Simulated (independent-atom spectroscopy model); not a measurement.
## KV₂S₄: ion backscattering

Material: KV₂S₄, density 2.869 g/cm³ (from a DFT-relaxed cell). Calculated for a thin film: kinematic factor at the mean atomic weight, Rutherford cross section in the laboratory frame with L'Ecuyer screening, area = atoms × cross section. Energy loss, isotope splitting and nuclear resonances are left out, resolution is ideal, and atoms about as light as the ion give no peak.

Conditions: 2 MeV ⁴He ions, scattering angle 165°.

```tsv
energy (keV)	assignment	relative intensity	kinematic factor	cross section (b/sr)
1221	S	95.1	0.6105	0.332
1335	K	33.9	0.6677	0.473
1468	V	100.0	0.7338	0.699
```

Question: How do the shares of the listed intensity compare with the atomic fractions?

Answer: V: 43.7 % of the intensity, 28.6 % of the atoms; S: 41.5 % of the intensity, 57.1 % of the atoms; K: 14.8 % of the intensity, 14.3 % of the atoms. The Rutherford cross section grows roughly as Z².
